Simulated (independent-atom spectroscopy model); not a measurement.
Ion backscattering of BaSrCeBiO₆

Material: BaSrCeBiO₆, density 6.573 g/cm³ (from a DFT-relaxed cell). Simulated ion backscattering from a thin film (Rutherford cross sections with L'Ecuyer screening, mean atomic weights, no energy loss or resonances); ideal resolution, and atoms about as light as the ion give no peak.

Conditions: 2 MeV ⁴He ions, scattering angle 170°.

```tsv
energy (keV)	assignment	relative intensity	kinematic factor	cross section (b/sr)
725	O	5.0	0.3625	0.0741
1668	Sr	21.1	0.8340	1.88
1781	Ba	45.8	0.8907	4.08
1786	Ce	49.1	0.8928	4.37
1854	Bi	100.0	0.9268	8.89
```

Problem. How do the shares of the listed intensity compare with the atomic fractions?

Solution. Bi: 45.2 % of the intensity, 10.0 % of the atoms; Ce: 22.2 % of the intensity, 10.0 % of the atoms; Ba: 20.7 % of the intensity, 10.0 % of the atoms; Sr: 9.6 % of the intensity, 10.0 % of the atoms; O: 2.3 % of the intensity, 60.0 % of the atoms. The Rutherford cross section grows roughly as Z².
